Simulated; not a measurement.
SnAu$_{5}$:
```xyz
6
Lattice="2.5729 1.4855 4.8105 -2.5729 1.4855 4.8105 0.0000 -2.9710 4.8105" Properties=species:S:1:pos:R:3 pbc="T T T"
Sn     0.0000     0.0000     0.0000
Au     0.0000     0.0000     9.6674
Au     0.0000     0.0000     4.7641
Au     0.8443    -1.4623     7.2157
Au     0.8443     1.4623     7.2157
Au    -1.6885     0.0000     7.2157
```

Relaxed with r²SCAN. Special points in fractions of this cell's reciprocal vectors: Γ (0.000, 0.000, 0.000); T (0.500, 0.500, 0.500); H2 (0.770, 0.230, 0.500); H0 (0.500, -0.230, 0.230); L (0.500, 0.000, 0.000); S0 (0.365, -0.365, 0.000); S2 (0.635, 0.000, 0.365); F (0.500, 0.000, 0.500).

**Question.** List the band energies nearest the Fermi level at these points for r²SCAN (plane waves, PAW).

**Answer.** In eV from the Fermi level; about four levels below and three above (degenerate sets whole), none deeper than 8.9 eV; points with the same levels are listed once.

```tsv
k	below	above
Γ	-2.81 -2.81 -2.16 -0.70	1.25 1.25 1.68
T	-3.05 -3.05 -2.91 -0.83	0.88 0.88 1.43
H2	-2.74 -2.64 -2.61 -2.51	0.67 0.97 2.92
L	-2.41 -1.76 -0.83 -0.56	0.63 1.36 2.66
S0	-2.86 -2.80 -1.66 -1.22	2.21 3.01 3.43
F	-1.77 -1.51 -1.33 -0.32	4.37 4.73 5.29
```

Space group R32. The first step of the workflow began from a Materials Project structure, measured or hypothetical; the Crystallography Open Database files this formula in space group No. 155, but the cells were not matched. Whether it is the stable phase at ambient conditions was not checked. The r²SCAN relaxation kept the symmetry of its start; its stability against distortions is not shown here. Scalar-relativistic: spin–orbit coupling is off unless named, which matters more the heavier the elements.

Potentials: the later of the program's two PAW sets.
